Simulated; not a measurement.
# Notes on ZrIr2

```
Ir Zr
1.0
     0.00000    3.59776    3.59776
     3.59776    0.00000    3.59776
     3.59776    3.59776    0.00000
Ir Zr
4 2
Direct
  0.62500 0.62500 0.62500
  0.12500 0.62500 0.62500
  0.62500 0.62500 0.12500
  0.62500 0.12500 0.62500
  0.00000 0.00000 0.00000
  0.25000 0.25000 0.25000
```

Method: PBEsol, no spin polarisation; PAW, plane waves to 420 eV, 8×8×8 Γ-centred mesh, fermi-dirac occupations (width 0.1 eV), atoms fixed.

Question: Which element gives electrons and which takes them?

Answer: Bader charges in e: Zr +1.57, Ir -0.78. In the mean Zr gives up most and Ir takes most.

Question: Metal or insulator?

Answer: It is a metal, with about 5.2 states/eV a cell as the mean within 0.25 eV of the Fermi level, mostly Ir d (52 %) and Zr d (35 %).

Question: Is the cell too large or too small?

Answer: The pressure is 19.5 GPa (compression positive), so with the atoms held at these fractions the cell would first expand.

Question: What is the formation energy?

Answer: -0.62 eV an atom against the elements' usual phases (free molecules for gases, crystals otherwise, with no correction for O₂ or N₂), so it is bound against them; other compounds may still compete. Relaxing would lower it.

Question: What do density and ELF say about some of the short contacts?

Answer: Ir–Ir at 2.54 Å: least valence density 0.60 e/Å³ and ELF 0.36 there. Ir–Zr at 2.98 Å: least valence density 0.26 e/Å³ and ELF 0.19 there. Zr–Zr at 3.12 Å: least valence density 0.15 e/Å³ and ELF 0.11 there. Both are smooth PAW fields, read partly inside the augmentation spheres.

Origin: a known structure type with other elements, at an estimated volume, so it need not be a known compound. Caveats: atoms or cell far from equilibrium.

The run behind this (6 atoms in its input) took 33 s on one thread (processor not recorded). The program was a development build.
